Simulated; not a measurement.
A starting guess for BaSrTi2O6:

```
CELL_PARAMETERS angstrom
      0.00000     3.96000     3.96000
      3.96000     0.00000     3.96000
      3.96000     3.96000     0.00000
ATOMIC_POSITIONS crystal
  Sr 0.00000 0.00000 0.00000
  Ti 0.25000 0.25000 0.25000
  O  0.00000 0.00000 0.50000
  O  0.00000 0.50000 0.00000
  O  0.50000 0.00000 0.00000
  Ba 0.50000 0.50000 0.50000
  Ti 0.75000 0.75000 0.75000
  O  0.50000 0.50000 0.00000
  O  0.50000 0.00000 0.50000
  O  0.00000 0.50000 0.50000
```
Starting moments (μB, in the order of the atoms Sr Ti O O O Ba Ti O O O): 0.0 1.0 0.0 0.0 0.0 0.0 1.0 0.0 0.0 0.0.

Task: What pressure does plane-wave PAW PBE find here?

Result: 2.5 GPa.

Task: Cell and atoms are relaxed under the start's symmetry. What changes?

Result: The volume grows by 1.5 % and the energy changes by -1 meV/atom; space group Fm-3m. Structure at the end of this first relaxation, on a coarse k-mesh:
```
CELL_PARAMETERS angstrom
      0.00000     3.97953     3.97953
      3.97953     0.00000     3.97953
      3.97953     3.97953     0.00000
ATOMIC_POSITIONS crystal
  Sr 0.00000 0.00000 0.00000
  Ti 0.25000 0.25000 0.25000
  O  0.00000 0.00000 0.50000
  O  0.00000 0.50000 0.00000
  O  0.50000 0.00000 0.00000
  Ba 0.50000 0.50000 0.50000
  Ti 0.75000 0.75000 0.75000
  O  0.50000 0.50000 0.00000
  O  0.50000 0.00000 0.50000
  O  0.00000 0.50000 0.50000
```

The start of the workflow was typed in or built on a structure type; neither database checked (COD, Materials Project) lists it. Whether it is the stable phase at ambient conditions was not checked. Symmetry was held in the PBE relaxation; whether a distortion lowers the energy is not shown. The workflow began spin-polarised and lost its moments. Scalar-relativistic: spin–orbit coupling is off unless named, which matters more the heavier the elements.

Potentials: the later of the program's two PAW sets.
